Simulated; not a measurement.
PbI2:
```yaml
crystal:
  lattice:
    - [4.46951, 0.00000, 0.00000]
    - [-2.23476, 3.87071, 0.00000]
    - [0.00000, 0.00000, 6.78453]
  atoms:
    - { symbol: Pb, position: [0.00000, 0.00000, 0.00000] }
    - { symbol: I, position: [0.33333, 0.66667, 0.27454] }
    - { symbol: I, position: [0.66667, 0.33333, 0.72546] }
```

Relaxed with LDA.

**Question.** Give charges and volumes of the independent atoms from Bader basins, the unnamed program at the LDA level (PAW).

**Answer.** 

```tsv
atom	Bader charge (e)	Bader volume (Å³)
Pb1	+0.84	26.5
I2	-0.42	45.4
```

Space group P-3m1 (CdI2 type). The LDA relaxation kept the symmetry of its start. A crystal of weakly bound layers computed without a dispersion correction: the cell and the soft elastic constants depend strongly on that. Scalar-relativistic: spin–orbit coupling is off unless named, which matters more the heavier the elements.

Potentials: the later of the program's two PAW sets.
